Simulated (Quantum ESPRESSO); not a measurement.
```
TiO2
1.0
    5.98683     0.00000     0.00000
    0.00000     3.77299     0.00000
    0.00000     0.00000     9.07315
Ti O
4 8
Direct
  0.48787   0.25000   0.86415
  0.51213   0.75000   0.13585
  0.01213   0.75000   0.36415
  0.98787   0.25000   0.63585
  0.46232   0.75000   0.91832
  0.53768   0.25000   0.08168
  0.03768   0.25000   0.41832
  0.96232   0.75000   0.58168
  0.73610   0.25000   0.75453
  0.26390   0.75000   0.24547
  0.76390   0.75000   0.25453
  0.23610   0.25000   0.74547
```
The cell comes from the Materials Project (a computed structure). It is TiO2 in Pnma; whether this form has been observed was not checked. Stability against distortions was not tested. The run has no spin polarisation.

A lattice sum over point charges, one formal value an element (Ti +4, O -2), with no Sternheimer factor, costs far less than a self-consistent run. Taken along the main axis of each site's self-consistent tensor, it gives:

| site | V along that axis, point charges (a.u.) |
|---|---|
| Ti (atoms 1, 2, 3, 4) | -0.002 |
| O2 (atoms 9, 10, 11, 12) | 0.336 |

**Question.** How do the values of the PAW reconstruction of the field gradient on a scalar-relativistic PBE ground state (a modified build of Quantum ESPRESSO, JTH datasets) compare?

**Answer.** 
```tsv
site	Vzz, PAW (a.u.)	PAW over point charges
Ti	0.156	–
O2	0.221	0.7
```
  Cores are frozen. Against all-electron runs on small test molecules, this scheme's |Vzz| missed by −2 to +6 % on O. Ti had no test against all-electron runs.
